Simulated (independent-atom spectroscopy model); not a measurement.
## X-ray fluorescence of TbMg₄Cu

Material: TbMg₄Cu, density 4.036 g/cm³ (from a DFT-relaxed cell). Calculated with the Sherman equation for a thick sample under monochromatic light: primary fluorescence only, ideal detector. Only a fixed set of main lines is modelled (Kα, Kβ; from Sc Lℓ, Lη, Lα, Lβ1-4,6,15, Lγ1-3; from Gd Mα and Mβ, which are rough), and Siegbahn partners within 80 eV are merged at their weighted mean. Lines under 1 keV or 0.3 % are left out.

Conditions: 59.54 keV photons, incidence 60°, take-off 40° from the surface.

| energy (keV) | assignment | relative intensity | depth (μm) |
| --- | --- | --- | --- |
| 6.269 | Tb Lα1,2 | 0.98 | 10 |
| 6.977 | Tb Lβ1 | 0.71 | 13 |
| 43.744 | Tb Kα2 | 54.7 | 180 |
| 44.482 | Tb Kα1 | 100.0 | 190 |
| 50.228 | Tb Kβ3 | 12.0 | 210 |
| 50.384 | Tb Kβ1 | 23.3 | 210 |
| 51.702 | Tb Kβ2 | 8.2 | 220 |

The depth is the 1/e sampling depth of each line in this geometry.

No peak is listed for Mg, Cu: its lines are not excited, lie outside the range or fall under the cut.
